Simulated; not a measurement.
Zr2CO2:
```xyz
5
Lattice="3.3070 0.0000 0.0000 -1.6535 2.8640 0.0000 0.0000 0.0000 36.0000" Properties=species:S:1:pos:R:3 pbc="T T F"
O      0.0000     1.9093    15.6829
Zr     1.6535     0.9547    16.6019
C      0.0000     0.0000    18.0000
Zr     0.0000     1.9093    19.3981
O      1.6535     0.9547    20.3171
```
Free-standing layer in the xy plane with vacuum along z and no interaction between images.

In-plane strain on the PBE-relaxed layer, atoms relaxed; PBE (plane waves, PAW). Band edges on the k-mesh, from the upper vacuum level. Strained cells keep their symmetry and size, so buckling under compression is not allowed; words on stability below refer to the unstrained layer.

```tsv
strain x / y (%)	ΔE (meV/atom)	tension xx (N/m)	tension yy (N/m)	thickness (Å)	VBM (eV)	CBM (eV)
-4 / -4	(withheld)	(withheld)	(withheld)	(withheld)	(withheld)	(withheld)
-2 / -2	(withheld)	(withheld)	(withheld)	(withheld)	(withheld)	(withheld)
-1 / 0	1.6	-2.72	-0.80	4.66	-5.34	-4.47
0 / 0	0.0	0.00	0.00	4.63	-5.34	-4.37
1 / 0	1.5	2.58	0.77	4.61	-5.28	-4.31
2 / 2	15.7	6.37	6.37	4.55	-5.22	-4.12
4 / 4	60.3	11.81	11.81	4.47	-5.11	-3.90
```

Q: Some entries are withheld; supply them.

A: 
- -2 / -2, ΔE (meV/atom): 16.9
- -2 / -2, tension xx (N/m): -7.39
- -2 / -2, tension yy (N/m): -7.39
- -2 / -2, thickness (Å): 4.72
- -2 / -2, VBM (eV): -5.47
- -2 / -2, CBM (eV): -4.67
- -4 / -4, ΔE (meV/atom): 69.7
- -4 / -4, tension xx (N/m): -15.86
- -4 / -4, tension yy (N/m): -15.86
- -4 / -4, thickness (Å): 4.82
- -4 / -4, VBM (eV): -5.61
- -4 / -4, CBM (eV): -5.01

Space group P-3m1 (M2XT2 MXene (fcc sites)-type). The layer was typed in or built on a layer type; whether it exists free-standing was not checked. Symmetry was held in the PBE relaxation; its stability against distortions is not shown here. The run is not spin-polarised. Spin–orbit coupling is left out wherever it is not named.

Potentials: the later of the program's two PAW sets.

Edges and masses are those of Kohn–Sham bands, whose gap is no quasiparticle gap.
